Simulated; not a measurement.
**What DFT gives for K$_{2}$NaAlC$_{6}$**

```yaml
crystal:
  lattice:
    - [0.00000, 3.94733, 3.94733]
    - [3.94733, 0.00000, 3.94733]
    - [3.94733, 3.94733, 0.00000]
  atoms:
    - { symbol: K, position: [0.25000, 0.25000, 0.25000] }
    - { symbol: K, position: [0.75000, 0.75000, 0.75000] }
    - { symbol: Na, position: [0.50000, 0.50000, 0.50000] }
    - { symbol: Al, position: [0.00000, 0.00000, 0.00000] }
    - { symbol: C, position: [0.77750, 0.22250, 0.22250] }
    - { symbol: C, position: [0.22250, 0.77750, 0.22250] }
    - { symbol: C, position: [0.22250, 0.77750, 0.77750] }
    - { symbol: C, position: [0.77750, 0.22250, 0.77750] }
    - { symbol: C, position: [0.22250, 0.22250, 0.77750] }
    - { symbol: C, position: [0.77750, 0.77750, 0.22250] }
```

Single point with a composed functional ({exchange: {b88: 0.26, slater: 0.74}, correlation: pbe}), no spin polarisation. Cutoff 420 eV, PAW datasets, 8×8×8 Γ-centred k mesh, cold filling (width 0.092 eV).

Task: Where is the largest force?

Result: The largest is on C6 (and as large on other atoms): 2.31 eV/Å, components (0.00, 2.31, 0.00). It makes 180° with the line to a nearest neighbour, Al4 at 1.76 Å, pointing away from it.

Task: Metal or insulator?

Result: It is a metal, with about 6.2 states/eV a cell as the mean within 0.25 eV of the Fermi level, mostly C p (92 %).

Task: Is the cell too large or too small?

Result: The pressure is 20.6 GPa (compression positive), so with the atoms held at these fractions the cell would first expand; the forces are large, so a full relaxation may end otherwise.

Origin: a known structure type with other elements, at an estimated volume, so it need not be a known compound. Caveats: many states at the Fermi level without spin polarisation, so a magnetic state may lie lower; atoms or cell far from equilibrium; forces of this functional can be a tenth off on these datasets.

Time and hardware: the run behind this (10 atoms in its input) needed 64 s of wall time on one thread (processor not recorded). The program was a development build.
